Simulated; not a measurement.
Ni:
```xyz
1
Lattice="-1.3834 1.3834 1.3834 1.3834 -1.3834 1.3834 1.3834 1.3834 -1.3834" Properties=species:S:1:pos:R:3 pbc="T T T"
Ni     0.0000     0.0000     0.0000
```
The run started spin-polarised and ended ferromagnetic.

Relaxed with r²SCAN.

**Question.** Which orbitals make up the states near the Fermi level in DFT-r²SCAN with PAW potentials?

**Answer.** Within 0.5 eV of the Fermi level: Ni 3d 94 %. Projections are on Löwdin-orthogonalised atomic valence shells; empty p or d shells of many metals are not among them.

**Question.** Tabulate the density of states.

**Answer.** States/eV per cell of 1 atom, in 0.25 eV bins, energy from the Fermi level.

| E (eV) | total | Ni 3d | Ni 4s |
|---|---|---|---|
| -7.85 | 0.09 | 0.00 | 0.09 |
| -7.60 | 0.10 | 0.00 | 0.09 |
| -7.35 | 0.11 | 0.01 | 0.10 |
| -7.10 | 0.12 | 0.01 | 0.11 |
| -6.85 | 0.13 | 0.01 | 0.12 |
| -6.60 | 0.15 | 0.02 | 0.13 |
| -6.35 | 0.16 | 0.02 | 0.14 |
| -6.10 | 0.18 | 0.03 | 0.15 |
| -5.85 | 0.21 | 0.05 | 0.16 |
| -5.60 | 0.25 | 0.07 | 0.17 |
| -5.35 | 0.31 | 0.12 | 0.19 |
| -5.10 | 0.51 | 0.28 | 0.22 |
| -4.85 | 0.62 | 0.39 | 0.22 |
| -4.60 | 0.85 | 0.61 | 0.22 |
| -4.35 | 1.18 | 0.95 | 0.21 |
| -4.10 | 1.40 | 1.21 | 0.16 |
| -3.85 | 1.24 | 1.11 | 0.10 |
| -3.60 | 2.06 | 1.96 | 0.05 |
| -3.35 | 1.71 | 1.63 | 0.04 |
| -3.10 | 1.64 | 1.53 | 0.05 |
| -2.85 | 2.63 | 2.46 | 0.07 |
| -2.60 | 1.99 | 1.85 | 0.05 |
| -2.35 | 1.67 | 1.52 | 0.05 |
| -2.10 | 1.85 | 1.69 | 0.07 |
| -1.85 | 1.81 | 1.69 | 0.05 |
| -1.60 | 1.93 | 1.85 | 0.03 |
| -1.35 | 2.28 | 2.22 | 0.02 |
| -1.10 | 2.75 | 2.71 | 0.01 |
| -0.85 | 2.76 | 2.69 | 0.03 |
| -0.60 | 2.81 | 2.75 | 0.04 |
| -0.35 | 3.01 | 2.93 | 0.05 |
| -0.10 | 1.23 | 1.13 | 0.07 |
| 0.15 | 0.94 | 0.82 | 0.08 |
| 0.40 | 0.88 | 0.76 | 0.08 |
| 0.65 | 0.88 | 0.76 | 0.08 |
| 0.90 | 0.45 | 0.32 | 0.09 |
| 1.15 | 0.33 | 0.19 | 0.09 |
| 1.40 | 0.31 | 0.16 | 0.09 |
| 1.65 | 0.30 | 0.14 | 0.09 |
| 1.90 | 0.29 | 0.12 | 0.09 |
| 2.15 | 0.27 | 0.11 | 0.09 |
| 2.40 | 0.26 | 0.09 | 0.09 |
| 2.65 | 0.25 | 0.08 | 0.08 |
| 2.90 | 0.24 | 0.07 | 0.08 |
| 3.15 | 0.23 | 0.06 | 0.08 |
| 3.40 | 0.22 | 0.05 | 0.07 |
| 3.65 | 0.21 | 0.05 | 0.07 |
| 3.90 | 0.20 | 0.04 | 0.06 |
| 4.15 | 0.19 | 0.03 | 0.05 |
| 4.40 | 0.17 | 0.03 | 0.05 |
| 4.65 | 0.16 | 0.03 | 0.04 |

Space group Im-3m (bcc (W type)). The workflow started from a Materials Project entry (that database holds measured and hypothetical structures alike); the Crystallography Open Database copy checked does not list it. It is not the phase usual at ambient conditions (space group No. 225). The cell was relaxed with r²SCAN under the symmetry of its start. At this level the phase is mechanically unstable. Magnetic state: ferromagnetic, chosen from 3 collinear starts compared on coarse meshes (ties went to the first, and starts can fall back to one state), not a proven ground state. Other orbital occupations within this spin state were not tried. For itinerant 3d metals, meta-GGAs of the SCAN family and hybrids are commonly reported to give too large moments.

Potentials: the earlier of the program's two PAW sets. The files were generated under PBE; for other functionals the program regenerates the frozen cores, and for LDA and PBEsol the local potential too.
